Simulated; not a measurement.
PaCrSi in the BaPtSb-type structure

Method: PBEsol, scalar-relativistic; collinear spin; PAW, 420 eV, Γ-centred 8×8×10 mesh, 0.05 eV Gaussian smearing; PAW files: the program's generated set soft_2.

```cif
data_structure
_symmetry_space_group_name_H-M 'P 1'
_symmetry_Int_Tables_number 1
_cell_length_a 4.1860
_cell_length_b 4.1860
_cell_length_c 3.4466
_cell_angle_alpha 90.000
_cell_angle_beta 90.000
_cell_angle_gamma 120.000
_cell_volume 52.30
loop_
_atom_site_label
_atom_site_type_symbol
_atom_site_fract_x
_atom_site_fract_y
_atom_site_fract_z
_atom_site_occupancy
Pa1 Pa 0.00000 0.00000 0.00000 1
Cr1 Cr 0.66667 0.33333 0.50000 1
Si1 Si 0.33333 0.66667 0.50000 1
```

This is a trial structure made by placing the elements on a prototype's sites, so it needn't be the stable form.

Magnetic state: ferromagnetic, site spin moments Pa 0.15; Cr 0.68 μB.

Cell and atoms are those of this level's equilibrium.

Path: Γ–M–K–Γ–A–L–H–A | L–M | H–K, with Γ = (0.000, 0.000, 0.000), M = (0.500, 0.000, 0.000), K = (0.333, 0.333, 0.000), A = (0.000, 0.000, 0.500), L = (0.500, 0.000, 0.500), H = (0.333, 0.333, 0.500) in reciprocal vectors of the calculation's cell.

**Question.** Is it a metal or an insulator, and if it has a gap, where are the band edges on this path?

**Answer.** A metal: bands cross the Fermi level.

Bands as a text map, energy in eV from the Fermi level (dashes), each leg drawn with the same width, + spin up, o spin down, # both:
```
  4.86 |+   +#    o     #++  +#              #      +         +       oo + 
  4.57 |     o   o###oo#o      o #        ###        o    ###  #      ++  o
  4.29 |#    +# o+++o++o+#   # +o       o#           +o      #o o         +
  4.00 | #    ##+   +oo+    o # #ooooooo+             +ooo    +####    ## o
  3.71 |       +#o   ++ o   +  # ++ +#++               +#+        +       +
  3.43 |  #      +oo    +  #       + +o                 +               ## 
  3.14 |   #o  ooo++#oo# o#           +                o         oo     o o
  2.86 |    +o#+++#o ++o#+         ooo o               +oo      o++     +#+
  2.57 |     #+##########o     oooo+++o#o             #o++  ooo##o#    # o#
  2.29 |ooooo#oo    o##o +ooooo####   +##o###oooooooooo#+ ########oooo#oo##
  2.00 |####+   oo###oo#oo#########o############################+  #######o
  1.71 |########################################++++###############++######
  1.43 |   ++#############+             ++#######oo###+   ###+#####oo#+####
  1.14 |    oo+##########o                +++#####+##     +#####+##+####++#
  0.86 |  o#+#o+++++++++++#o            ooooo   ####oo    o++  oo++##+  o#+
  0.57 |##+ o++         +o +###  o##oooo##############oooo#oooo++  #oooo+  
  0.29 |oooo#o      oooo ##oooo o+oo###+++##########o+++#### +#oo  #+#+#ooo
  0.00 |-+#+++ooooooooooo#+#+--####+++#ooo#++++++++++oo##+++#o---oo+#+ooo-o
 -0.29 |##oooo####+++++++ oo#####o+   +#o####     oo#o#o  ##+#+++##ooo+++++
 -0.57 |o###o    +++    ++ #+o##++     +## ooooooooo++ +  oo##o o  o +o+   
 -0.86 |++++#####oo     oo#+++++o       #+++++ o++++  #   ++ #ooo##+++oo   
 -1.14 |    ++oooo oooooo#+     +o     o++ +++++#  #oo#o  +++ +###o   +oooo
 -1.43 |      ++++###oo#++       +oo oo+      # +oo++++#o    ++++++oo  +# o
 -1.71 |      oooo######+o        + o +      o   ++  o ++o   o#oooo++o  +##
 -2.00 |     o#+++++++++#+o        +++       +       +o ++   +o+#++  +o o++
 -2.29 |   o#++o##ooo  o+o+             o   #         +     oo+ +#o   +#+  
 -2.57 |  o#+  +  +++oo+ +o#o ooo      #+#oo     ##    o  oo#+    +####o oo
 -2.86 |###+         ++   +o##+++     o oo#+    #  #   +  ++           +o++
        Γ      M      K      Γ      A      L      H      AL       MH      K
```

These numbers lack spin–orbit coupling. Site moments are of spin, integrated over atomic spheres. Only parallel moments were tried, so the real magnetic order may be another.

Timing: the run behind this (3 atoms in its input, 2 SCF iterations) took 22 s (wall time) on 4 threads (processor not recorded). The program was a development build.
